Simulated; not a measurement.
Relaxed SnO (space group Cmce):

```
CELL_PARAMETERS angstrom
      4.49949    -4.99556     0.00000
      4.49949     0.00000     0.00000
      0.00000     0.00000    11.77622
ATOMIC_POSITIONS crystal
  Sn 0.56141 0.93859 0.99724
  Sn 0.06141 0.93859 0.99724
  Sn 0.43859 0.06141 0.49724
  Sn 0.93859 0.06141 0.49724
  Sn 0.93870 0.56130 0.23199
  Sn 0.43870 0.56130 0.23199
  Sn 0.06130 0.43870 0.73199
  Sn 0.56130 0.43870 0.73199
  O  0.97826 0.52174 0.05172
  O  0.47826 0.52174 0.05172
  O  0.02174 0.47826 0.55172
  O  0.52174 0.47826 0.55172
  O  0.52185 0.97815 0.17751
  O  0.02185 0.97815 0.17751
  O  0.47815 0.02185 0.67751
  O  0.97815 0.02185 0.67751
```

The atoms are displaced by Q × the pattern below (from a DFPT mode at Y = (0.5, 0.5, 0.0), largest move 1; Q in Å), at fixed cell. (q is in reciprocal vectors of the primitive cell; the cell shown is doubled to hold the pattern.)

| atom | x | y | z |
|---|---|---|---|
| Sn1 | -0.061 | 0.000 | 0.000 |
| Sn2 | 0.061 | 0.000 | 0.000 |
| Sn3 | -0.061 | 0.000 | 0.000 |
| Sn4 | 0.061 | 0.000 | 0.000 |
| Sn5 | 0.061 | 0.000 | 0.000 |
| Sn6 | -0.061 | 0.000 | 0.000 |
| Sn7 | 0.061 | 0.000 | 0.000 |
| Sn8 | -0.061 | 0.000 | 0.000 |
| O9 | -1.000 | 0.000 | 0.000 |
| O10 | 1.000 | 0.000 | 0.000 |
| O11 | -1.000 | 0.000 | 0.000 |
| O12 | 1.000 | 0.000 | 0.000 |
| O13 | 1.000 | 0.000 | 0.000 |
| O14 | -1.000 | 0.000 | 0.000 |
| O15 | 1.000 | 0.000 | 0.000 |
| O16 | -1.000 | 0.000 | 0.000 |

Computed with LDA (plane waves to 420 eV, PAW, scalar-relativistic). k mesh 10×10×3 (Γ-centred), Fermi-Dirac smearing 0.05 eV. SnO was relaxed with its symmetry unable to fall. The relaxation of SnO began in Cmc2_1 and ended in this group. This structure of SnO comes from the Materials Project and wasn't matched to a measured cell, so whether it has been observed is unchecked; the measured ambient cells at hand have space group No. 129.

```
Q (Å)   −dE/dQ from forces (eV/Å)
------  -------------------------
-0.440                     16.183
-0.367                      7.813
-0.293                      2.619
-0.220                     -0.132
-0.147                     -1.083
-0.073                     -0.841
0.000                       0.000
0.073                       0.841
0.147                       1.083
0.220                       0.132
0.293                      -2.619
0.367                      -7.813
0.440                     -16.183
```

Question: What harmonic wavenumber does the curvature at Q = 0 give?

Answer: 163i cm⁻¹. E″ = -12.83 eV/Å², M = Σ mᵢ|uᵢ|² = 131.5 u, ν̃ = 521.5·√(|E″|/M), imaginary since E″ < 0.

(A displaced cell: forces are minus the slopes of the energy, force constants its curvatures, and phonons follow from these.)
